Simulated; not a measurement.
Clean, relaxed (010) surface of TiAl$_{2}$, space group Cmmm (No. 65) (top face towards +c; atoms held fixed, by place in the list: 1, 2, 3, 4):

```yaml
crystal:
  lattice:
    - [3.93327, 0.00000, 0.00000]
    - [0.00000, 4.00775, 0.00000]
    - [0.00000, 0.00000, 25.35836]
  atoms:
    - { symbol: Ti, position: [0.50000, 0.00000, 0.33520] }
    - { symbol: Al, position: [0.00000, 0.50000, 0.34329] }
    - { symbol: Al, position: [0.50000, 0.50000, 0.41716] }
    - { symbol: Ti, position: [0.00000, 0.00000, 0.42525] }
    - { symbol: Al, position: [0.50000, 0.00000, 0.50130] }
    - { symbol: Al, position: [0.00000, 0.50000, 0.50115] }
    - { symbol: Ti, position: [0.00000, 0.00000, 0.57751] }
    - { symbol: Al, position: [0.50000, 0.50000, 0.58541] }
    - { symbol: Al, position: [0.00000, 0.50000, 0.66061] }
    - { symbol: Ti, position: [0.50000, 0.00000, 0.66128] }
```

Level of theory: DFT PBE, scalar-relativistic, plane waves, PAW. Settings: cutoff 420 eV, Γ-centred mesh 7×7×1 on the computed 10-atom cell, Gaussian smearing of 0.10 eV; no spin polarisation. A dipole correction removes the field between periodic images along c.

The adsorption energy is E(slab + adsorbate) − E(slab) − E(free adsorbate, spin-polarised where open-shell). With the adsorbate the cell is lengthened along c to keep the vacuum.

**Question.** Zn (atom) is put at the bridge (Ti-Al) at (0.25, 0.75) site, one adsorbate per 15.8 Å². What structure does it relax to?

**Answer.** E_ads = -1.13 eV. Contacts: Zn–Ti 2.72 Å, Zn–Al 2.80 Å.

```
CELL_PARAMETERS angstrom
3.93327 0.00000 0.00000
0.00000 4.00775 0.00000
0.00000 0.00000 27.35836
ATOMIC_POSITIONS crystal
Ti 0.50000 0.00000 0.31069
Al 0.00000 0.50000 0.31819
Al 0.50000 0.50000 0.38666
Ti 0.00000 0.00000 0.39416
Al 0.49970 0.00060 0.46443
Al 0.99884 0.50004 0.46442
Ti 0.99936 0.00019 0.53462
Al 0.49974 0.49999 0.54236
Al 0.99968 0.49972 0.61110
Ti 0.49986 0.99931 0.61405
Zn 0.00019 0.99968 0.68272
```

Each end is the local minimum or symmetric point that its start leads to.

Wall time of the runs, where recorded: PBE single point, 16 s on one thread; PBE relaxation (4 runs, 10 to 11 atoms), 75 s to 4.8 min each on 2 threads; PBE cell relaxation (6 atoms), 4.3 min on one thread. They ran on various Arm Neoverse and Intel Xeon processors (where recorded). Launch command of the longest: `dft run input.yaml --threads 2 --pin off --max-ram 5120MiB --backend cpu --events-out ev --progress --plain --runs-dir out`. Each time covers all that its run computed. Some hosts were shared, so the times are rough. The program was a development build.
